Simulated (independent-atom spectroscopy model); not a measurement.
# Ion backscattering of SrNdFeRuO₆

Material: SrNdFeRuO₆, density 6.476 g/cm³ (from a DFT-relaxed cell). Calculated for a thin film: kinematic factor at the mean atomic weight, Rutherford cross section in the laboratory frame with L'Ecuyer screening, area = atoms × cross section. Energy loss, isotope splitting and nuclear resonances are left out, resolution is ideal, and atoms about as light as the ion give no peak.

Input settings:

```yaml
task: "rbs"
elements: ["Sr", "Nd", "Fe", "Ru", "O"]
counts: [1, 1, 1, 1, 6]
density: 6.476   # g/cm^3
ion: "He"
ion_energy: 1.5   # MeV
scattering_angle: 170   # deg
```

Conditions: 1.5 MeV ⁴He ions, scattering angle 170°.

```tsv
energy (keV)	assignment	relative intensity	kinematic factor	cross section (b/sr)
544	O	9.5	0.3625	0.132
1128	Fe	18.8	0.7520	1.56
1251	Sr	40.3	0.8340	3.33
1282	Ru	54.0	0.8545	4.47
1344	Nd	100.0	0.8957	8.28
```

Question: How do the shares of the listed intensity compare with the atomic fractions?

Answer: Nd: 44.9 % of the intensity, 10.0 % of the atoms; Ru: 24.2 % of the intensity, 10.0 % of the atoms; Sr: 18.1 % of the intensity, 10.0 % of the atoms; Fe: 8.5 % of the intensity, 10.0 % of the atoms; O: 4.3 % of the intensity, 60.0 % of the atoms. The Rutherford cross section grows roughly as Z².
